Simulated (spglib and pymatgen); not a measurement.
```yaml
crystal:
  lattice:
    - [5.81510, 0.00000, 0.00000]
    - [0.00000, 5.81510, 0.00000]
    - [0.00000, 0.00000, 5.81510]
  atoms:
    - { symbol: N, position: [0.06390, 0.06390, 0.06390] }
    - { symbol: N, position: [0.43610, 0.93610, 0.56390] }
    - { symbol: N, position: [0.56390, 0.43610, 0.93610] }
    - { symbol: N, position: [0.93610, 0.56390, 0.43610] }
    - { symbol: N, position: [0.95414, 0.95414, 0.95414] }
    - { symbol: N, position: [0.54586, 0.04586, 0.45414] }
    - { symbol: N, position: [0.45414, 0.54586, 0.04586] }
    - { symbol: N, position: [0.04586, 0.45414, 0.54586] }
```

Compute the reciprocal basis b1, b2, b3 (a_i·b_j = 2π δ_ij).

rows in 1/Å:
```
1.0805  0.0000  0.0000
0.0000  1.0805  0.0000
0.0000  0.0000  1.0805
```

Zone volume 1.261 Å⁻³.

Reduce the Γ-centred 4×4×4 Monkhorst–Pack mesh by symmetry and time reversal: how many points are left?

11 of 64.

The structure is the DFT-relaxed one (GGA, GGA+U or r2SCAN) of Materials Project entry mp-154. (spglib and pymatgen; tolerance 0.01 Å.)
